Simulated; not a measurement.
An input:

Input:
```yaml
crystal:
  lattice:
    - [0.0, 3.5457871452, 3.5501020081]
    - [2.5136711092, 0.0, 3.5501020081]
    - [2.5136711092, 3.5457871452, 0.0]
  atoms:
    - { symbol: Ba, position: [0.5, 0.5, 0.5] }
kpoints:
  mp_grid: { grid: [9, 9, 9] }
  band_path:
    path:
      - [[0.0, 0.0, 0.0], [0.5, 0.0, 0.5], [0.5, 0.2496947724, 0.7496947724]]  # Γ-Y-C_0
      - [[0.5, 0.7503052276, 0.2503052276], [0.5, 0.5, 0.0], [0.998056182, 0.5, 0.498056182]]  # A_0-Z-B_0
      - [[0.001943818, 0.5, 0.501943818], [0.0, 0.5, 0.5], [0.0019485518, 0.5019485518, 0.5]]  # D_0-T-G_0
      - [[0.9980514482, 0.4980514482, 0.5], [0.5, 0.0, 0.5]]  # H_0-Y
      - [[0.0, 0.5, 0.5], [0.0, 0.0, 0.0], [0.5, 0.5, 0.0]]  # T-Γ-Z
      - [[0.0, 0.0, 0.0], [0.5, 0.5, 0.5]]  # Γ-L
    npoints: 7
basis: { xc_grid: 2 }
hamiltonian:
  xc: pbe
  pseudopotentials: { paw: { folder: ./paw }, kind: paw_fr }
magnetization: { noncollinear: true, spin_orbit: true }
scf:
  n_extra_bands: 12
  convergence: { dr2_threshold: 0.0000000001 }
  occupations: { method: gaussian, width: 0.05 }
output: { eigenvalues: true }
```

### Question
How many symmetry operations and irreducible k-points will the run report?

### Answer
8 operations, 125 of 729 k-points.

### Question
With a cutoff of 420 eV, how many plane waves at Γ?

### Answer
1253.

It took very roughly 70 core-seconds on shared server cores.

Space group Fmmm (nearly bcc (W type)). The cell lies within 0.08 Å of space group Im-3m (bcc (W type)), so the lower symmetry may be a remainder of the relaxation. The cell was relaxed with PBE under the symmetry of its start. Point labels and the count of symmetry operations follow Fmmm, not bcc.

Potentials: the earlier of the program's two PAW sets.

The program is a plane-wave DFT code.
